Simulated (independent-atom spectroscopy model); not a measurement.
**Al: photoelectron survey**

Material: Al, density 2.7 g/cm³ (nominal value). Simulated without chemical shifts from Dirac-Slater cross sections, dipole angular factors and TPP-2M paths; analyser transmission is flat. The TPP-2M gap parameter is set to 0, which shortens the paths if the solid is an insulator. At this photon energy non-dipole terms are ignored and TPP-2M is extrapolated. Listed are full shells bound by more than 14 eV, with kinetic energy above 150 eV and area above 1 % of the strongest (a doublet is listed only if both partners pass the cuts on binding and kinetic energy, and then whole if its stronger partner passes 1 %); Auger lines and the 2s levels of N, O and F are left out, and shallow levels are bands in real solids.

Conditions: photon energy 5414.7 eV, 54.7° between source and analyser.

| binding energy (eV) | assignment | relative intensity |
| --- | --- | --- |
| 72.6 | Al 2p | 1.6 |
| 117.8 | Al 2s | 7.8 |
| 1559.0 | Al 1s | 100.0 |
